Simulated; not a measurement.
# CdO, first-principles data

CdO:
Space group Pm-3m (No. 221); a = b = c = 2.881 Å, α = β = γ = 90.00°

```tsv
atom	site	symmetry	x	y	z
Cd	1a	m-3m	0.0000	0.0000	0.0000
O	1b	m-3m	0.5000	0.5000	0.5000
```

Space group Pm-3m (No. 221), CsCl type; conventional cell a = 2.8814 Å, b = 2.8814 Å, c = 2.8814 Å, α = 90.00°, β = 90.00°, γ = 90.00°.

Method: DFT-PBEsol with PAW potentials. The cell and atoms are relaxed at this level. Other levels are named where they apply.

**Cell and energy**

```yaml
volume_per_atom: 11.96 Å³
density: 8.91 g/cm³
Formation energy from the elements (no fitted shifts): -0.65 eV/atom
```

**Electronic structure**

```yaml
electronic_character: metallic (no gap)
Density of states at the Fermi level: 0.12 states/eV per atom (mean over ±0.08 eV)
Gap with spin–orbit coupling: none (metallic)
```

**Mechanics**

```yaml
Bulk modulus (Birch–Murnaghan fit): 151 GPa
Pressure derivative B′: 4.9
Elastic constants (relaxed ions, GPa): C11 = 328, C12 = 62.3, C44 = -25.7
mechanical_stability: unstable (C has a negative eigenvalue)
```

**Phonons**

```yaml
highest_zone_centre_frequency: 128 cm⁻¹
zone_centre_stability: no imaginary mode at Γ
```

The start of the workflow was typed in or built on a structure type; neither database checked (COD, Materials Project) lists it. It is not the phase usual at ambient conditions (space group No. 225). The cell was relaxed with PBEsol under the symmetry of its start. As this level gives no gap, shear constants depend on the k-mesh and smearing (Fermi–Dirac, 0.1 eV here). As this level gives no gap, phonon frequencies hold no LO–TO term and depend on the k-mesh and smearing (Fermi–Dirac, 0.1 eV here). The references are the lowest solids computed at this level, not always the standard phases (solids in place of the gases). Spin–orbit coupling is left out wherever it is not named.

Potentials: the earlier of the program's two PAW sets. The files were generated under PBE; for other functionals the program regenerates the frozen cores, and for LDA and PBEsol the local potential too.
